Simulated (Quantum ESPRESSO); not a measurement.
Field gradients of CsTlCl₃ from a PBE PAW density (pw.x of a modified build of Quantum ESPRESSO, JTH datasets) with the all-electron reconstruction of Petrilli and co-workers. The input of pw.x:

```
&CONTROL
  calculation = 'scf'
  prefix = 'x'
  pseudo_dir = './pseudo'
  outdir = './out'
  tprnfor = .true.
/
&SYSTEM
  ibrav = 0
  nat = 10
  ntyp = 3
  ecutwfc = 50
  ecutrho = 200
  occupations = 'fixed'
  nbnd = 47
/
&ELECTRONS
  conv_thr = 1e-11
/
ATOMIC_SPECIES
Cs 132.905 Cs.GGA_PBE-JTH.UPF
Tl 204.380 Tl.GGA_PBE-JTH.UPF
Cl 35.450 Cl.GGA_PBE-JTH.UPF
CELL_PARAMETERS angstrom
    0.000000000000     5.585795000000     5.585795000000
    5.585795000000     0.000000000000     5.585795000000
    5.585795000000     5.585795000000     0.000000000000
ATOMIC_POSITIONS crystal
Cs     0.750000000000     0.750000000000     0.750000000000
Cs     0.250000000000     0.250000000000     0.250000000000
Tl     0.500000000000     0.500000000000     0.500000000000
Tl     0.000000000000     0.000000000000     0.000000000000
Cl     0.766700000000     0.233300000000     0.233300000000
Cl     0.233300000000     0.766700000000     0.766700000000
Cl     0.233300000000     0.766700000000     0.233300000000
Cl     0.766700000000     0.233300000000     0.766700000000
Cl     0.233300000000     0.233300000000     0.766700000000
Cl     0.766700000000     0.766700000000     0.233300000000
K_POINTS automatic
4 4 4 0 0 0
```
Geometry: a computed entry of the Materials Project; it was not checked against measured cells. It is CsTlCl3 in Fm-3m; whether this form has been observed was not checked. Stability against distortions was not tested. Forces on the atoms reach 0.13 eV/Å at this level.

Vzz is the sum of three terms, each taken along its main axis: the smooth valence density, the ions (nucleus and frozen core) with the augmentation charges of all other spheres, and the all-electron minus smooth density in the atom's own sphere. The split hangs on the datasets.  Cores are frozen. Against all-electron runs on small test molecules, this scheme's |Vzz| missed by −3 to −9 % on Cl.

```tsv
site	smooth valence density	ions and other spheres	own sphere	Vzz (a.u.)
Cl (atoms 5, 6, 7, 8, 9, 10)	-0.029	0.147	[?]	[?]
```

**Question.** What belongs in the gaps?

**Answer.** 
- Cl (atoms 5, 6, 7, 8, 9, 10), own sphere: 1.369
- Cl (atoms 5, 6, 7, 8, 9, 10), Vzz (a.u.): 1.487
